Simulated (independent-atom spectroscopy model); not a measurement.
# Electron backscattering and penetration of LiMg₁₄Ni

Material: LiMg₁₄Ni, density 1.993 g/cm³ (from a DFT-relaxed cell). Monte Carlo simulation with 6000 electron tracks, free-atom Dirac elastic cross sections and the Joy-Luo stopping power; no straggling, secondaries or channelling.

Input settings:

```yaml
task: "sem"
elements: ["Li", "Mg", "Ni"]
counts: [1, 14, 1]
density: 1.993   # g/cm^3
beam_energy: [3, 7, 25]   # keV
tilt: 30   # deg
```

Beam tilt 30° from the normal.

```csv
beam (keV),backscatter coefficient,mean exit energy / beam energy,depth holding 99 % of tracks (nm),median deposition depth (nm),radius holding 90 % of exits (nm)
3,0.21,0.63,180,58,110
7,0.21,0.64,700,240,440
25,0.20,0.63,6200,2200,4100
```

Run: 1.0 s of CPU time on 1 thread of Intel(R) Xeon(R) Processor @ 2.60GHz (shared host), peak memory 0.87 GiB.
